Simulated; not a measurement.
This cell of hypothetical AlAs (wurtzite) is off equilibrium:

```xyz
4
Lattice="3.9768 0.0000 0.0000 -1.9884 3.4440 0.0000 0.0000 0.0000 6.1493" Properties=species:S:1:pos:R:3 pbc="T T T"
Al     1.9884     1.1480     6.1479
Al     0.0000     2.2960     3.0732
As     1.9884     1.1480     3.8460
As     0.0000     2.2960     0.7713
```

Method: r2SCAN (plane waves to 500 eV, PAW, scalar-relativistic). k mesh 10×10×5 (Γ-centred), Fermi-Dirac smearing 0.05 eV. Energies are smeared free energies. Compression counts positive. As the atoms are clamped, bonds stretch with the cell, which overstates energies and alters stresses. AlAs was placed on the wurtzite prototype; in this space group it isn't among the measured cells at hand, so it is a hypothetical phase, unless it forms under other conditions; the measured ambient cells at hand have space group No. 216. AlAs was relaxed with its symmetry unable to fall.

Q: What is the stress tensor (GPa)?

A: 
```
    3.3      0.0      0.0
    0.0      3.3      0.0
    0.0      0.0     17.6
```
The pressure, a third of the trace, is 8.1 GPa.

Q: It is the relaxed cell deformed to V/V₀ = 0.920, (c/a)/(c/a)₀ = 0.940, c along z, fractional positions held. What is its energy relative to the relaxed cell?

A: 77.9 meV/atom.

(A scan under strain: stresses follow from slopes of the energy per volume, elastic moduli from its curvatures.)
